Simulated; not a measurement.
Consider the following.

C:
```yaml
crystal:
  lattice:
    - [1.25154, 0.72258, 6.21250]
    - [-1.25154, 0.72258, 6.21250]
    - [0.00000, -1.44515, 6.21250]
  atoms:
    - { symbol: C, position: [0.73567, 0.73567, 0.73567] }
    - { symbol: C, position: [0.81935, 0.81935, 0.81935] }
    - { symbol: C, position: [0.18065, 0.18065, 0.18065] }
    - { symbol: C, position: [0.26433, 0.26433, 0.26433] }
    - { symbol: C, position: [0.95879, 0.95879, 0.95879] }
    - { symbol: C, position: [0.04121, 0.04121, 0.04121] }
```

This is the PBEsol-relaxed structure. x, y and z are the axes in which the lattice vectors are written.

Task: All from plane-wave PAW PBEsol, unless another level is named. Estimate the HSE06 gap on the PBEsol cell.

Result: 5.68 eV.

Task: Give the hole effective mass, band 1 of 2 at the edge.

Result: 0.65 along x, 0.68 along z (mₑ).

Task: And the electron effective mass?

Result: 0.21, 0.95, 2.7 mₑ (principal values).

Space group R-3m. The start of the workflow was typed in or built on a structure type; the Crystallography Open Database files this formula in space group No. 166, but the cells were not matched. It is not the phase usual at ambient conditions (space group No. 194, 227). The PBEsol relaxation kept the symmetry of its start; of distortions, only those at the zone centre were tested.

Potentials: the earlier of the program's two PAW sets. The files were generated under PBE; for other functionals the program regenerates the frozen cores, and for LDA and PBEsol the local potential too.
